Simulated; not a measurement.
A generated cell, not matched to a known phase here, of TaV2: I4/mmm (No. 139), tI6; a = 3.0956 Å, b = 3.0956 Å, c = 9.4581 Å, α = 90.00°, β = 90.00°, γ = 90.00°; V 4e (0.000, 0.000, 0.178); Ta 2b (0.000, 0.000, 0.500). Method: PBE (plane waves to 420 eV, PAW, scalar-relativistic). Element references, the lowest calculated here: Ta (Im-3m), V (Im-3m).

Total energies (eV/atom, σ → 0; comparable only within this code, potentials and settings):

| phase | E (eV/atom) |
|---|---|
| TaV2 (I4/mmm) | -5252.339 |
| Ta (Im-3m) | -9932.251 |
| V (Im-3m) | -2912.410 |

Problem. What is the formation energy of this I4/mmm form of TaV2 from the elements?

Solution. E_f = -5252.339 − [1 × (-9932.251) + 2 × (-2912.410)] / 3 = 0.02 eV/atom. It is positive, so this cell lies above the two elements in energy.

Only the phases in the table are compared. Values are rounded to 0.01 eV/atom. Not shown to be the ambient phase of their composition (a lower form may be missing, and a cell relaxed within its start's symmetry can be a saddle point): TaV2 (I4/mmm). Spin-orbit coupling is missing from these energies, which matters for elements this heavy. The compounds carry no spin polarisation.
